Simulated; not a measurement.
A thin piezoelectric film on a fast substrate raises the frequency that a given finger pitch reaches and keeps the wave at the surface.

sapphire serves as the reference. Isotropic (polycrystal) averages. Wavelength 2 μm (twice a pitch of 1.0 μm); target 5 GHz. All rows have a gap at this level.

Levels of theory: v_l, v_t: r²SCAN, elastic tensor, Hill average; density: r²SCAN, relaxed cell.

6H-SiC is a well-known polytype of silicon carbide (moissanite). Run without spin polarisation: FeS2. Spin–orbit coupling is left out unless named.

| crystal | v_l (km/s) | v_t (km/s) | density (g/cm³) |
|---|---|---|---|
| FeS2 (Pa-3) | 8.31 | 5.36 | 5.05 |
| 6H-SiC | 12.43 | 7.93 | 3.22 |
| β-Si3N4 | 11.59 | 6.41 | 3.20 |
| sapphire (α-Al2O3), reference | 10.93 | 6.43 | 3.99 |

Model: ν = (v_l² − 2v_t²)/(2(v_l² − v_t²)); v_R ≈ v_t (0.87 + 1.12ν)/(1 + ν); f = v_R/wavelength; pitch = v_R/2f.

From the table, find Poisson ratio, Rayleigh speed, frequency and pitch for the target for FeS2.


- ν = (8.31² − 2 × 5.36²)/(2 × (8.31² − 5.36²)) = 0.144
- v_R = 5.36 × (0.87 + 1.12 × 0.144)/(1 + 0.144) = 4.832 km/s
- f = 4.832/2 = 2.42 GHz
- pitch for the target: 500 × 4.832/5 = 483 nm

Which order results for Rayleigh speed (highest first)?

The same steps for every row:

| crystal | Poisson ratio | Rayleigh speed (km/s) | frequency (GHz) | pitch for the target (nm) |
|---|---|---|---|---|
| FeS2 (Pa-3) | 0.144 | 4.832 | 2.42 | 483 |
| 6H-SiC | 0.157 | 7.168 | 3.58 | 717 |
| β-Si3N4 | 0.280 | 5.927 | 2.96 | 593 |
| sapphire (α-Al2O3), reference | 0.235 | 5.900 | 2.95 | 590 |

Ranking by Rayleigh speed, highest first: 6H-SiC (7.168 ± 0.28), β-Si3N4 (5.927 ± 0.24) ≈ sapphire (5.900 ± 0.23), FeS2 (4.832 ± 0.18). The ± follows from allowances picked for this note (v_l 3 %, v_t 3 %, 3 % for the model), carried to first order and added in quadrature; ≈ joins neighbours closer than their two ± added in quadrature. On this figure 1 of 3 candidates do clearly better than the reference.

Single-crystal speeds depend on cut and direction, and the film changes the speed. Where several phases of a formula are at hand, those over 0.1 eV/atom above the lowest were not drawn (by r²SCAN where it compared them, else by the largest value; a layered or molecular lowest phase counts only with a dispersion term); other phases could lie lower still. The rows are a sample of crystals with v_t over 3 km/s, picked without regard to agreement with measurement. Limits of the draw: gap over 0.3 eV, v_l over 1.45 v_t, v_t over 3 km/s; for moduli and speeds, an anisotropy index under 2.5, no layered crystals; no unfamiliar magnets, and cubic perovskites only if shown or known to be stable. As a rule kept out of such tables: 4f compounds, open-shell compounds run without a Hubbard term, cells found unstable in the tests at hand, cells close to a higher symmetry, and runs set to a pressure or over 12 % in volume from the crystal's fullest run.
